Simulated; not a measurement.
Values for one crystal, relaxed and computed with PBEsol in a plane-wave PAW code; other levels are named.

| Property | Result |
|---|---|
| Volume per atom | 26.24 Å³ |
| Electronic character | metallic (no gap) |
| Density of states at the Fermi level | 0.50 states/eV per atom (mean over ±0.08 eV) |
| Gap with spin–orbit coupling | none (metallic) |
| Zone-centre stability | no imaginary mode at Γ |
| Bulk modulus (Birch–Murnaghan fit) | 55.9 GPa |
| Pressure derivative B′ | 4.9 |

Problem. Which of these materials gives this?
A) Tc, hcp (Mg type)
B) Sn, hcp (Mg type)
C) Sc, hcp (Mg type)
D) Cd, hcp (Mg type)

Solution. B, Sn, hcp (Mg type)

Space group P6_3/mmc (hcp (Mg type)). The start of the workflow was typed in or built on a structure type; neither database checked (COD, Materials Project) lists it. It is not the phase usual at ambient conditions (space group No. 141). The cell was relaxed with PBEsol under the symmetry of its start. On the denser mesh and wider smearing of the elastic run this cell carries a stress of 0.8 GPa. Scalar-relativistic: spin–orbit coupling is off unless named, which matters more the heavier the elements.

Potentials: the earlier of the program's two PAW sets. The files were generated under PBE; for other functionals the program regenerates the frozen cores, and for LDA and PBEsol the local potential too.
